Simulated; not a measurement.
Ga2Se3:
```xyz
10
Lattice="3.3252 5.8248 0.0000 -3.3252 5.8248 0.0000 -2.1445 0.0000 6.2811" Properties=species:S:1:pos:R:3 pbc="T T T"
Ga    -0.8816     2.8961     3.1719
Ga     0.1906     8.7535     0.0313
Ga    -1.0745     6.8237     3.1480
Ga    -0.0022     4.8259     0.0075
Se    -0.7688     6.7321     5.5853
Se     0.3035     4.9175     2.4447
Se    -3.2381     6.7846     2.2500
Se    -4.3104     4.8650     5.3906
Se     0.0873     8.8870     2.4746
Se    -0.9849     2.7626     5.6152
```

Relaxed with PBEsol. Special points in fractions of this cell's reciprocal vectors: Γ (0.000, 0.000, 0.000); Y (0.500, 0.500, 0.000); M (0.500, 0.500, 0.500); A (0.000, 0.000, 0.500); L2 (0.000, 0.500, 0.500); V2 (0.000, 0.500, 0.000).

**Question.** List the band energies nearest the valence-band maximum at these points for plane-wave PAW PBEsol with spin–orbit coupling.

**Answer.** In eV from the valence-band maximum; about four levels below and three above (degenerate sets whole), none deeper than 8.9 eV; points with the same levels are listed once.

```csv
k,below,above
Γ,-0.23 -0.23 0.00 0.00,1.03 1.03 1.54 1.54
Y,-0.66 -0.66 -0.24 -0.24,1.53 1.53 1.81 1.81
M,-0.94 -0.94 -0.91 -0.91,2.44 2.44 2.48 2.48
A,-0.50 -0.50 -0.48 -0.48,1.98 1.98 1.99 1.99
L2,-0.87 -0.87 -0.58 -0.58,1.44 1.44 1.75 1.75
V2,-0.98 -0.98 -0.26 -0.26,2.27 2.27 2.44 2.44
```

Space group Cc. The workflow started from a Materials Project entry (that database holds measured and hypothetical structures alike); the Crystallography Open Database files this formula in space group No. 9, but the cells were not matched. Whether it is the stable phase at ambient conditions was not checked. The PBEsol relaxation kept the symmetry of its start; whether a distortion lowers the energy is not shown.

Potentials: the later of the program's two PAW sets.
